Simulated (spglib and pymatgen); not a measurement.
# Ba2HfS4: a form to analyse

```
Ba2HfS4
1.0
   -2.47359     2.47359     7.92650
    2.47359    -2.47359     7.92650
    2.47359     2.47359    -7.92650
Ba Hf S
2 1 4
Direct
  0.35780   0.35780   0.00000
  0.64220   0.64220   0.00000
  0.00000   0.00000   0.00000
  0.50000   0.00000   0.50000
  0.00000   0.50000   0.50000
  0.83864   0.83864   0.00000
  0.16136   0.16136   0.00000
```

### Question
Give the reciprocal lattice vectors (with 2π) and the volume of the Brillouin zone.

### Answer
rows in 1/Å:
```
0.0000  1.2701  0.3963
1.2701  0.0000  0.3963
1.2701  1.2701  0.0000
```

Zone volume 1.279 Å⁻³.

### Question
Reduce the Γ-centred 9×9×9 Monkhorst–Pack mesh by symmetry and time reversal: how many points are left?

### Answer
75 of 729.

Structure: Materials Project mp-9321, relaxed with DFT. By spglib and pymatgen, symprec 0.01 Å.
